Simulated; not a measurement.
Here is the system:

PbS:
```yaml
crystal:
  lattice:
    - [2.08715, 1.20502, 3.40720]
    - [-2.08715, 1.20502, 3.40720]
    - [0.00000, -2.41003, 3.40720]
  atoms:
    - { symbol: Pb, position: [0.50000, 0.50000, 0.50000] }
    - { symbol: S, position: [0.00000, 0.00000, 0.00000] }
```

This is the PBEsol-relaxed structure.

Problem. All from PBEsol in a plane-wave PAW code, unless another level is named. Estimate the electronic dielectric constant ε∞ (DFPT).

Solution. 19.9.

Problem. Predict the Born charges (a third of the trace).

Solution. Pb +4.42, S -4.42 e.

Space group Fm-3m (rock salt). The cell was relaxed with PBEsol under the symmetry of its start. Spin–orbit coupling is left out wherever it is not named.

Potentials: the earlier of the program's two PAW sets. The files were generated under PBE; for other functionals the program regenerates the frozen cores, and for LDA and PBEsol the local potential too.
